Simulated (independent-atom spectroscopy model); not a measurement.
Line intensities are computed for a thin foil, without absorption or detector efficiency. Only a fixed set of main lines is modelled (Kα, Kβ; from Sc Lℓ, Lη, Lα, Lβ1-4,6,15, Lγ1-3; from Gd Mα and Mβ, which are rough), and Siegbahn partners within 80 eV are merged at their weighted mean. Lines under 0.5 % are left out. Conditions: 200 keV beam, spectrum up to 10 keV.

Task: Which composition gives this spectrum?

```
energy (keV)  relative intensity
       1.293                 4.3
       1.339                 1.6
       1.481               100.0
       1.523                0.50
       1.526                43.0
       1.598                 5.8
       2.195                38.2
       2.281                20.4
       3.795                 1.7
       4.142                0.56
       4.285                44.7
       4.620                20.0
       4.690                 7.9
       4.935                 6.8
       5.281                 3.1
       5.549                 1.8
       8.722                 1.3
       9.899                 2.5
       9.989                22.1
```

In this model the signal per atom, relative to the largest, is 0.654 for the peak at 1.481, 1.00 for the peak at 2.195, 0.585 for the peak at 4.285.

A. CsHg₂Br₅
B. Cs₂HgBr₂
C. Cs₂HgBr₄
D. CsHgBr₃

Result: C. Assignments: 1.293 Br Lℓ, 1.339 Br Lη, 1.481 Br Lα1,2, 1.523 Br Lβ6, 1.526 Br Lβ1, 1.598 Br Lβ3,4, 2.195 Hg Mα1,2, 2.281 Hg Mβ, 3.795 Cs Lℓ, 4.142 Cs Lη, 4.285 Cs Lα1,2, 4.620 Cs Lβ1, 4.690 Cs Lβ3,4, 4.935 Cs Lβ2,15, 5.281 Cs Lγ1, 5.549 Cs Lγ2,3, 8.722 Hg Lℓ, 9.899 Hg Lα2, 9.989 Hg Lα1. Intensity over signal per atom gives Br 100.0/0.654 ≈ 150, Hg 38.2/1.00 ≈ 38, Cs 44.7/0.585 ≈ 76, in the ratio 4 : 1 : 2.
